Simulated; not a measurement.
SiBCN:
Space group P3m1 (No. 156); a = 2.8617 Å, b = 2.8617 Å, c = 4.6350 Å, α = 90.00°, β = 90.00°, γ = 120.00°

| atom | site | symmetry | x | y | z |
|---|---|---|---|---|---|
| B | 1b | 3m. | 0.3333 | 0.6667 | 0.4914 |
| Si | 1c | 3m. | 0.6667 | 0.3333 | 0.0017 |
| C | 1b | 3m. | 0.3333 | 0.6667 | 0.1459 |
| N | 1c | 3m. | 0.6667 | 0.3333 | 0.6110 |

Relaxed with PBEsol.

**Question.** Decompose the optical modes at the zone centre into irreducible representations, and say which are infrared and Raman allowed.

**Answer.** Point group 3m: Γ_opt = 3A1 + 3E. Infrared: A1, E. Raman: A1, E.

**Question.** Assign frequencies (DFPT, DFT-PBEsol with PAW potentials; without the LO–TO term).

**Answer.** E 329, E 517, A1 742, A1 902, E 952, A1 1010 cm⁻¹.

The start of the workflow was typed in or built on a structure type; neither database checked (COD, Materials Project) lists it. Its standing as an ambient phase is unchecked. Symmetry was held in the PBEsol relaxation; phonons on a q-mesh show no instability. The volume moved by -19 % from the start of the relaxation.

Potentials: the earlier of the program's two PAW sets. The files were generated under PBE; for other functionals the program regenerates the frozen cores, and for LDA and PBEsol the local potential too.
